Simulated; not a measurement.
ZrO₂ in space group P4_2/nmc (No. 137; Zr on 2a, O on 4d) under volume change, PBE in a plane-wave PAW code, shape and atoms relaxed at each volume.

| V (Å³/atom) | E − E(relaxed) (meV/atom) | P (GPa) | gap on the k-mesh (eV) |
|---|---|---|---|
| 10.505 | 56.9 | 19.49 | 4.02 |
| 10.852 | 23.5 | 11.65 | 4.07 |
| 11.198 | 5.5 | 5.24 | 4.07 |
| 11.544 | 0.0 | -0.01 | 4.04 |
| 11.891 | 4.7 | -4.18 | 4.02 |
| 12.237 | 17.4 | -7.46 | 4.01 |
| 12.583 | 36.3 | -9.95 | 4.02 |

Problem. What does a third-order Birch–Murnaghan fit give for V₀, B₀ and B′?

Solution. V₀ = 11.55 Å³/atom, B₀ = 153 GPa, B′ = 6.4.

This is a known high-temperature phase of the composition, computed here at zero temperature. The PBE relaxation kept the symmetry of its start; whether a distortion lowers the energy is not shown. No spin polarisation was allowed. Scalar-relativistic: spin–orbit coupling is off unless named, which matters more the heavier the elements.

Potentials: the later of the program's two PAW sets.
